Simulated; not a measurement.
Consider the following.

CaSn₃:
```xyz
4
Lattice="4.7762 0.0000 0.0000 0.0000 4.7762 0.0000 0.0000 0.0000 4.7762" Properties=species:S:1:pos:R:3 pbc="T T T"
Ca     0.0000     0.0000     0.0000
Sn     0.0000     2.3881     2.3881
Sn     2.3881     0.0000     2.3881
Sn     2.3881     2.3881     0.0000
```

This is the PBE-relaxed structure.

### Question
All from PBE (plane waves, PAW), unless another level is named. Estimate the formation energy from the elements (no fitted shifts).

### Answer
-0.39 eV/atom.

### Question
And the density of states at the Fermi level?

### Answer
0.16 states/eV per atom (mean over ±0.08 eV).

Space group Pm-3m (Cu3Au type). The first step of the workflow began from a Materials Project structure, measured or hypothetical; the Crystallography Open Database files this formula in space group No. 221, but the cells were not matched. Its standing as an ambient phase is unchecked. Symmetry was held in the PBE relaxation; its stability against distortions is not shown here. The references are the lowest solids computed at this level, not always the standard phases. Spin–orbit coupling is left out wherever it is not named.

Potentials: the later of the program's two PAW sets.
